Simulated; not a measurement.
Here is the system:

TiC:
```
CELL_PARAMETERS angstrom
      3.61486     0.00000     0.00000
     -1.80743     3.13056     0.00000
      0.00000     0.00000     4.28656
ATOMIC_POSITIONS crystal
  Ti 0.33333 0.66667 0.25000
  Ti 0.66667 0.33333 0.75000
  C  0.33333 0.66667 0.75000
  C  0.66667 0.33333 0.25000
```

This is the PBE-relaxed structure.

Q: All from plane-wave PAW PBE, unless another level is named. Estimate the electronic character.

A: metallic (no gap).

Q: What about the density of states at the Fermi level?

A: 0.11 states/eV per atom (mean over ±0.08 eV).

Q: What about the formation energy from the elements (no fitted shifts)?

A: -0.58 eV/atom.

Space group P6_3/mmc. The start of the workflow was typed in or built on a structure type; neither database checked (COD, Materials Project) lists it. It is not the phase usual at ambient conditions (space group No. 225). The PBE relaxation kept the symmetry of its start; its stability against distortions is not shown here. No spin polarisation was allowed. The volume moved by -15 % from the start of the relaxation. The references are the lowest solids computed at this level, not always the standard phases.

Potentials: the later of the program's two PAW sets.
